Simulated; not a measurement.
Values for one crystal, relaxed and computed with r²SCAN (plane waves, PAW); other levels are named.

```yaml
volume_per_atom: 12.10 Å³
electronic_character: metallic (no gap)
Density of states at the Fermi level: 0.80 states/eV per atom (mean over ±0.08 eV)
Bulk modulus (Birch–Murnaghan fit): 199 GPa
Formation energy from the elements (no fitted shifts): -0.59 eV/atom
Pressure derivative B′: 4.9
```

**Question.** Which compound is it?
A) Nb2AlB2, Cmmm (Al on 2a, Nb on 4j, B on 4i)
B) AlB2Ru2, Cmmm (Al on 2a, Ru on 4j, B on 4i)
C) YAl2Ge2, P-3m1 (Y on 1a, Al on 2d, Ge on 2d)
D) NbAs, CsCl type

**Answer.** A, Nb2AlB2, Cmmm (Al on 2a, Nb on 4j, B on 4i)

The start of the workflow was typed in or built on a structure type; neither database checked (COD, Materials Project) lists it. Whether it is the stable phase at ambient conditions was not checked. The r²SCAN relaxation kept the symmetry of its start; its stability against distortions is not shown here. No spin polarisation was allowed. The references are the lowest solids computed at this level, not always the standard phases. Scalar-relativistic: spin–orbit coupling is off unless named, which matters more the heavier the elements.

Potentials: the earlier of the program's two PAW sets. The files were generated under PBE; for other functionals the program regenerates the frozen cores, and for LDA and PBEsol the local potential too.
